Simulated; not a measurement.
The relaxed structure here is a generated cell of SnO2: the first start was made by a random draw of sites in a space group, and the end was not matched to a known phase here, so it may be hypothetical. Known forms of SnO2 include space group No. 136.

The end point of a relaxation of SnO$_{2}$. Space group P4/mmm (No. 123). Calculation: r2SCAN (plane waves to 500 eV, PAW, scalar-relativistic).

```xyz
3
Lattice="3.5010 0.0000 0.0000 0.0000 3.5010 0.0000 0.0000 0.0000 2.7935" Properties=species:S:1:pos:R:3 pbc="T T T"
O      0.0000     1.7505     1.3968
O      1.7505     0.0000     1.3968
Sn     1.7505     1.7505     0.0000
```

For SnO2, the volume per atom is 11.41 Å³ and the band gap is no gap (metallic). The density of states at the Fermi level comes out as about 0.24 states/eV/atom (0.05 eV Fermi–Dirac broadening, 13×13×17 k-mesh), the shortest distances is O–Sn 2.24 Å; O–O 2.48 Å; Sn–Sn 2.79 Å and the k-mesh is 13×13×17.

Band energies at high-symmetry points (eV from the Fermi level; labels of this space group; no spin-orbit coupling), from −5 eV up to 5.0 eV:

| point | energies |
|---|---|
| Γ | -3.54 -2.52 -1.77 -1.11 -1.11 |
| X | -3.14 -2.70 -2.34 -2.01 2.94 |
| M | -1.97 -1.97 -1.24 0.16 |
| Z | -4.11 -4.11 -3.50 -0.63 -0.63 2.70 |
| R | -3.26 -2.11 -1.95 2.99 |
| A | -4.44 -1.99 -1.49 0.38 |

No spin polarisation in the result.

The run could not lower the symmetry of its start; a shaken copy of this end point relaxes with r2SCAN to R-3m (No. 166), 0.83 eV/atom lower.
